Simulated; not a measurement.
The relaxed structure here is a generated cell of ZnSnN2: the first start was made by placing the elements on the sites of a structure type, and the end was not matched to a known phase here, so it may be hypothetical.

One stationary structure of ZnSnN2. Space group P4/mmm (No. 123), AFLOW prototype ABC2_tP4_123_d_a_f (as in CaCuO2). Level of theory: PBEsol (plane waves to 420 eV, PAW, scalar-relativistic).

Space group P4/mmm (No. 123); a = b = 4.1178 Å, c = 3.0400 Å, α = β = γ = 90.00°

```tsv
atom	site	symmetry	x	y	z
Zn	1d	4/mmm	0.5000	0.5000	0.5000
Sn	1a	4/mmm	0.0000	0.0000	0.0000
N	2f	mmm.	0.0000	0.5000	0.0000
```

```yaml
volume_per_atom: 12.89 Å³
band_gap: zero (metallic)
Density of states at the Fermi level: about 0.56 states/eV/atom (0.05 eV Fermi–Dirac broadening, 11×11×15 k-mesh)
shortest_distances: N–Sn 2.06 Å; N–Zn 2.56 Å; N–N 2.91 Å; Zn–Zn 3.04 Å
k-mesh: 11×11×15
```

No spin polarisation in the result.

The run could not lower the symmetry of its start; a shaken copy of this end point relaxes with PBEsol to P-6m2 (No. 187), 0.83 eV/atom lower.
